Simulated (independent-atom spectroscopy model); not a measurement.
## X-ray reflectivity of Pt / Si

Simulated: specular X-ray reflectivity by Parratt recursion with Névot-Croce roughness and Henke factors; no beam divergence or background; θ is the grazing angle of incidence, not 2θ. Photon energy 8047.8 eV; layers from the top.

```tsv
layer	density (g/cm³)	thickness (nm)	roughness of its top (nm)
Pt	18.93	2.94	0.37
Si	2.33	substrate	0.52
```

(θ (°), log₁₀ R): (0.100, -0.02), (0.150, -0.03), (0.200, -0.05), (0.250, -0.15), (0.300, -0.24), (0.350, -0.33), (0.400, -0.42), (0.450, -0.51), (0.500, -0.61), (0.550, -0.71), (0.600, -0.81), (0.650, -0.91), (0.700, -1.02), (0.750, -1.12), (0.800, -1.24), (0.850, -1.36), (0.900, -1.48), (0.950, -1.61), (1.000, -1.74), (1.050, -1.88), (1.100, -2.03), (1.150, -2.19), (1.200, -2.35), (1.250, -2.54), (1.300, -2.73), (1.350, -2.94), (1.400, -3.18), (1.450, -3.43), (1.500, -3.70), (1.550, -3.93), (1.600, -4.07), (1.650, -4.06), (1.700, -3.98), (1.750, -3.89), (1.800, -3.82), (1.850, -3.76), (1.900, -3.73), (1.950, -3.72), (2.000, -3.73), (2.050, -3.74), (2.100, -3.77), (2.150, -3.81), (2.200, -3.86), (2.250, -3.92), (2.300, -3.98), (2.350, -4.06), (2.400, -4.14), (2.450, -4.23), (2.500, -4.33), (2.550, -4.43), (2.600, -4.54), (2.650, -4.66), (2.700, -4.78), (2.750, -4.90), (2.800, -5.03), (2.850, -5.14), (2.900, -5.26), (2.950, -5.36), (3.000, -5.44), (3.050, -5.50)

The reflectivity stays below one half from 0.35° on. Away from its ends the grid shows 1 minimum deeper than 0.02 in log₁₀ R, and log₁₀ R is -5.5 at 3.05°.
